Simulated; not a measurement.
PdCl$_{2}$:
```
PdCl2
1.0
    3.54609     0.00000     0.00000
    0.00000    10.50831     0.00000
    0.00000     0.00000     3.34665
Pd Cl
2 4
Direct
  0.00000   0.00000   0.50000
  0.50000   0.50000   0.00000
  0.63933   0.63926   0.50000
  0.36067   0.36074   0.50000
  0.86067   0.13926   0.00000
  0.13933   0.86074   0.00000
```

Relaxed with LDA. Special points in fractions of this cell's reciprocal vectors: Γ (0.000, 0.000, 0.000); X (0.500, 0.000, 0.000); S (0.500, 0.500, 0.000); Y (0.000, 0.500, 0.000); Z (0.000, 0.000, 0.500); U (0.500, 0.000, 0.500); R (0.500, 0.500, 0.500); T (0.000, 0.500, 0.500).

Q: List the band energies nearest the valence-band maximum at these points for the unnamed program at the LDA level (PAW).

A: In eV from the valence-band maximum; about four levels below and three above (degenerate sets whole), none deeper than 8.9 eV; points with the same levels are listed once.

```
k                         below                above
-  ----------------------------  -------------------
Γ  -1.57 -1.57 -1.43 -0.36 0.00       1.14 1.76 4.38
X       -0.42 -0.42 -0.21 -0.21  1.51 1.51 5.25 5.25
S       -0.58 -0.58 -0.11 -0.11  1.51 1.51 5.34 5.34
Y       -1.53 -1.53 -0.16 -0.16  1.46 1.46 5.07 5.07
Z       -1.27 -1.27 -0.24 -0.24  1.44 1.44 5.52 5.52
U       -0.62 -0.62 -0.14 -0.14  1.37 1.37 3.99 3.99
R       -0.51 -0.51 -0.20 -0.20  1.29 1.29 4.16 4.16
T       -1.29 -1.29 -0.25 -0.25  1.43 1.43 5.71 5.71
```

Space group Pnnm. The workflow started from a Materials Project entry (that database holds measured and hypothetical structures alike); the Crystallography Open Database files this formula in space group No. 58, but the cells were not matched. Its standing as an ambient phase is unchecked. Symmetry was held in the LDA relaxation; its stability against distortions is not shown here. The run is not spin-polarised. A crystal of weakly bound chains computed without a dispersion correction: the cell and the soft elastic constants depend strongly on that. Spin–orbit coupling is left out wherever it is not named.

Potentials: the later of the program's two PAW sets.
